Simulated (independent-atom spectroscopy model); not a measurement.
# SnClF: X-ray fluorescence

Material: SnClF, density 4.243 g/cm³ (from a cell in the Crystallography Open Database). Simulated primary fluorescence of a thick homogeneous sample (Sherman equation, xraylib cascade cross sections); no secondary enhancement or detector response. Only a fixed set of main lines is modelled (Kα, Kβ; from Sc Lℓ, Lη, Lα, Lβ1-4,6,15, Lγ1-3; from Gd Mα and Mβ, which are rough), and Siegbahn partners within 80 eV are merged at their weighted mean. Lines under 1 keV or 0.3 % are left out.

Conditions: 15 keV photons, incidence 60°, take-off 40° from the surface.

```csv
energy (keV),assignment,relative intensity,depth (μm)
2.622,"Cl Kα1,2",29.3,2.2
2.816,"Cl Kβ1,3",2.8,2.6
3.045,Sn Lℓ,2.8,2.0
3.272,Sn Lη,1.2,2.4
3.443,"Sn Lα1,2",100.0,2.7
3.663,Sn Lβ1,55.9,3.1
3.734,"Sn Lβ3,4",43.3,3.3
3.792,Sn Lβ6,0.96,3.4
3.905,"Sn Lβ2,15",16.2,3.7
4.132,Sn Lγ1,4.3,2.0
4.376,"Sn Lγ2,3",4.6,1.8
```

The depth is the 1/e sampling depth of each line in this geometry.

Task: How do the shares of the listed intensity compare with the atomic fractions?

Result: Sn: 87.7 % of the intensity, 33.3 % of the atoms; Cl: 12.3 % of the intensity, 33.3 % of the atoms. Excitation, fluorescence yield and absorption in the matrix differ from line to line. No peak is listed for F (not excited, outside the range or under the cut).
